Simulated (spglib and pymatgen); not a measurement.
Space group P-3m1 (No. 164); a = 4.2209 Å, b = 4.2209 Å, c = 7.0503 Å, α = 90.00°, β = 90.00°, γ = 120.00°

```
atom  site  symmetry       x       y       z
----  ----  --------  ------  ------  ------
La      1a      -3m.  0.0000  0.0000  0.0000
Al      2d       3m.  0.6667  0.3333  0.3649
Si      2d       3m.  0.3333  0.6667  0.2750
```

### Question
Which lines does a powder of this crystal give with Cu Kα radiation (λ = 1.54184 Å)?

### Answer
Simulated powder pattern, Cu Kα, λ = 1.54184 Å (kinematic, ideal powder, no thermal factors, no anomalous dispersion; the 30 strongest lines at most, above 1 %, up to 2θ = 90°):

| 2θ (°) | d (Å) | I/Imax (%) | hkl |
|---|---|---|---|
| 12.56 | 7.050 | 30 | (0001) |
| 24.35 | 3.655 | 16 | (1 0 -1 0) |
| 25.26 | 3.525 | 4.1 | (0002) |
| 27.49 | 3.245 | 100 | (0 1 -1 1)+(1 0 -1 1) |
| 35.37 | 2.537 | 58 | (0 1 -1 2)+(1 0 -1 2) |
| 38.30 | 2.350 | 12 | (0003) |
| 42.85 | 2.110 | 36 | (1 1 -2 0) |
| 44.83 | 2.022 | 8.5 | (1 1 -2 1) |
| 45.91 | 1.977 | 14 | (1 0 -1 3)+(0 1 -1 3) |
| 49.90 | 1.828 | 2.4 | (2 0 -2 0) |
| 50.40 | 1.811 | 4.1 | (1 1 -2 2) |
| 51.67 | 1.769 | 17 | (2 0 -2 1)+(0 2 -2 1) |
| 51.87 | 1.763 | 1.9 | (0004) |
| 56.73 | 1.623 | 15 | (2 0 -2 2)+(0 2 -2 2) |
| 58.10 | 1.588 | 9.3 | (0 1 -1 4)+(1 0 -1 4) |
| 58.81 | 1.570 | 19 | (1 1 -2 3) |
| 64.60 | 1.443 | 5.2 | (0 2 -2 3)+(2 0 -2 3) |
| 67.83 | 1.382 | 1.9 | (2 1 -3 0) |
| 69.31 | 1.356 | 14 | (1 2 -3 1)+(2 1 -3 1) |
| 69.48 | 1.353 | 4.7 | (1 1 -2 4) |
| 71.75 | 1.316 | 6.7 | (0 1 -1 5)+(1 0 -1 5) |
| 73.64 | 1.286 | 13 | (1 2 -3 2)+(2 1 -3 2) |
| 74.84 | 1.269 | 4.4 | (2 0 -2 4)+(0 2 -2 4) |
| 78.50 | 1.218 | 6.0 | (3 0 -3 0) |
| 79.89 | 1.201 | 1.6 | (3 0 -3 1)+(0 3 -3 1) |
| 80.67 | 1.191 | 5.6 | (2 1 -3 3)+(1 2 -3 3) |
| 82.22 | 1.172 | 2.6 | (1 1 -2 5) |
| 87.12 | 1.119 | 4.3 | (1 0 -1 6)+(0 1 -1 6) |
| 87.34 | 1.116 | 4.2 | (2 0 -2 5)+(0 2 -2 5) |

Structure: Materials Project mp-1206998, relaxed with DFT. Analysis: spglib and pymatgen, 0.01 Å.
